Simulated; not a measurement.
ZrCl4:
Space group P2/c (No. 13); a = 6.1440 Å, b = 7.1468 Å, c = 6.0752 Å, α = 90.00°, β = 109.18°, γ = 90.00°

| atom | site | symmetry | x | y | z |
|---|---|---|---|---|---|
| Zr | 2e | 2 | 0.0000 | 0.1690 | 0.2500 |
| Cl | 4g | 1 | 0.7371 | 0.3730 | 0.0095 |
| Cl | 4g | 1 | 0.2346 | 0.1106 | 0.9960 |

Relaxed with LDA.

Question: Which orbitals make up the states near the band edges in plane-wave PAW LDA?

Answer: Top 1 eV of the valence band: Cl 3p 95 %. Bottom 1 eV of the conduction band: Zr 4d 75 %, Cl 3p 21 %. Projections are on Löwdin-orthogonalised atomic valence shells; empty p or d shells of many metals are not among them.

Question: Tabulate the density of states.

Answer: States/eV per cell of 10 atoms, in 0.25 eV bins, energy from the valence-band maximum.

```csv
E (eV),total,Cl 3p,Zr 4d,Zr 5s
-7.85,0.00,0.00,0.00,0.00
-7.60,0.00,0.00,0.00,0.00
-7.35,0.00,0.00,0.00,0.00
-7.10,0.00,0.00,0.00,0.00
-6.85,0.00,0.00,0.00,0.00
-6.60,0.00,0.00,0.00,0.00
-6.35,0.00,0.00,0.00,0.00
-6.10,0.00,0.00,0.00,0.00
-5.85,0.00,0.00,0.00,0.00
-5.60,0.00,0.00,0.00,0.00
-5.35,0.00,0.00,0.00,0.00
-5.10,0.00,0.00,0.00,0.00
-4.85,0.00,0.00,0.00,0.00
-4.60,0.00,0.00,0.00,0.00
-4.35,0.00,0.00,0.00,0.00
-4.10,0.00,0.00,0.00,0.00
-3.85,0.28,0.22,0.03,0.02
-3.60,7.91,6.31,0.91,0.45
-3.35,12.23,9.60,2.03,0.27
-3.10,12.02,9.37,2.21,0.14
-2.85,11.84,9.40,2.03,0.11
-2.60,10.42,8.49,1.53,0.11
-2.35,9.24,7.79,1.15,0.06
-2.10,13.00,11.06,1.49,0.08
-1.85,11.24,9.76,1.12,0.07
-1.60,12.13,10.67,1.07,0.08
-1.35,14.60,13.08,1.12,0.07
-1.10,19.36,17.78,1.18,0.06
-0.85,13.54,12.65,0.67,0.02
-0.60,15.81,14.97,0.65,0.02
-0.35,20.21,19.52,0.50,0.01
-0.10,8.17,8.00,0.10,0.00
0.15,0.00,0.00,0.00,0.00
0.40,0.00,0.00,0.00,0.00
0.65,0.00,0.00,0.00,0.00
0.90,0.00,0.00,0.00,0.00
1.15,0.00,0.00,0.00,0.00
1.40,0.00,0.00,0.00,0.00
1.65,0.00,0.00,0.00,0.00
1.90,0.00,0.00,0.00,0.00
2.15,0.00,0.00,0.00,0.00
2.40,0.00,0.00,0.00,0.00
2.65,0.00,0.00,0.00,0.00
2.90,0.00,0.00,0.00,0.00
3.15,0.00,0.00,0.00,0.00
3.40,6.93,1.48,5.09,0.03
3.65,14.38,2.90,10.82,0.06
3.90,17.03,3.45,12.86,0.10
4.15,9.62,2.20,7.03,0.03
4.40,0.04,0.01,0.03,0.00
4.65,0.00,0.00,0.00,0.00
4.90,0.00,0.00,0.00,0.00
5.15,0.00,0.00,0.00,0.00
5.40,0.00,0.00,0.00,0.00
5.65,5.25,1.00,3.19,0.04
5.90,10.67,2.30,6.28,0.08
6.15,7.87,2.12,4.50,0.05
6.40,8.21,2.35,4.63,0.04
6.65,0.02,0.00,0.00,0.01
6.90,0.20,0.01,0.01,0.13
7.15,0.33,0.03,0.01,0.21
7.40,0.48,0.04,0.01,0.29
7.65,0.66,0.06,0.02,0.39
7.90,0.94,0.08,0.03,0.51
8.15,2.06,0.13,0.07,0.70
```

The first step of the workflow began from a Materials Project structure, measured or hypothetical; the Crystallography Open Database files this formula in space group No. 13, but the cells were not matched. Its standing as an ambient phase is unchecked. Symmetry was held in the LDA relaxation; whether a distortion lowers the energy is not shown. No spin polarisation was allowed. A crystal of weakly bound chains computed without a dispersion correction: the cell and the soft elastic constants depend strongly on that. Spin–orbit coupling is left out wherever it is not named.

Potentials: the earlier of the program's two PAW sets. The files were generated under PBE; for other functionals the program regenerates the frozen cores, and for LDA and PBEsol the local potential too.
